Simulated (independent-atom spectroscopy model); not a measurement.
Simulated for a thin foil from relativistic binary-encounter-Bethe cross sections with tabulated yields, Coster-Kronig feeding and branching; no absorption or detector response. Only a fixed set of main lines is modelled (Kα, Kβ; from Sc Lℓ, Lη, Lα, Lβ1-4,6,15, Lγ1-3; from Gd Mα and Mβ, which are rough), and Siegbahn partners within 80 eV are merged at their weighted mean. Lines under 0.5 % are left out. Conditions: 120 keV beam, spectrum up to 10 keV.

Task: Every element of the compound shows at least one peak. Which elements are present, and in what ratio?

```csv
energy (keV),relative intensity
2.503,3.7
2.660,1.1
2.838,100.0
2.990,37.1
3.062,8.6
3.087,0.69
3.172,8.1
3.188,1.9
3.329,3.1
3.437,0.63
3.553,1.5
3.604,50.3
3.844,21.9
3.915,8.4
4.101,6.3
4.349,2.8
4.600,1.7
```

In this model the signal per atom, relative to the largest, is 0.995 for the peak at 2.838, 1.00 for the peak at 3.604.

Result: SbPd₂. Assignments: 2.503 Pd Lℓ, 2.660 Pd Lη, 2.838 Pd Lα1,2, 2.990 Pd Lβ1, 3.062 Pd Lβ3,4, 3.087 Pd Lβ6, 3.172 Pd Lβ2,15, 3.188 Sb Lℓ, 3.329 Pd Lγ1, 3.437 Sb Lη, 3.553 Pd Lγ2,3, 3.604 Sb Lα1,2, 3.844 Sb Lβ1, 3.915 Sb Lβ3,4, 4.101 Sb Lβ2,15, 4.349 Sb Lγ1, 4.600 Sb Lγ2,3. Intensity over signal per atom gives Pd 100.0/0.995 ≈ 100, Sb 50.3/1.00 ≈ 50, in the ratio 2 : 1.
